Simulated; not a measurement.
An input:

Input:
```yaml
crystal:
  lattice:
    - [4.0725098858, 0.0, 0.0]
    - [0.0, 4.0725098858, 0.0]
    - [0.0, 0.0, 5.5455737909]
  atoms:
    - { symbol: Ce, position: [0.5, 0.5, 0.729924935] }
    - { symbol: Si, position: [0.0, 0.0, 0.0067577876] }
    - { symbol: Pt, position: [0.5, 0.0, 0.2371549038] }
    - { symbol: Pt, position: [0.0, 0.5, 0.2371549038] }
    - { symbol: Pt, position: [0.0, 0.0, 0.5893974696] }
kpoints:
  mp_grid: { grid: [10, 10, 8] }
basis: { xc_grid: 2 }
hamiltonian:
  xc: pbe
  pseudopotentials: { kind: paw }
magnetization: { spin_polarized: true }
scf:
  occupations: { method: gaussian, width: 0.05 }
relax:
  f_tol: 0.01
  max_steps: 60
  cell: { stress_tol: 0.015 }
output: { eigenvalues: true, populations: true }
```

Task: How many symmetry operations and irreducible k-points will the run report?

Result: 8 operations, 105 of 800 k-points.

Task: With a cutoff of 420 eV, how many plane waves at Γ?

Result: 1819.

It took very roughly 7 core-minutes on shared server cores.

Space group P4mm. The workflow started from a Materials Project entry (that database holds measured and hypothetical structures alike); the Crystallography Open Database copy checked does not list it. Whether it is the stable phase at ambient conditions was not checked. Symmetry was held in the PBE relaxation; whether a distortion lowers the energy is not shown. The workflow began spin-polarised (starting moments are left out of the input above), lost its moments and ended non-magnetic. The 4f shell is in the valence. No Hubbard U is applied. Scalar-relativistic: spin–orbit coupling is off unless named, which matters more the heavier the elements.

Potentials: the later of the program's two PAW sets.

The program is a plane-wave DFT code.
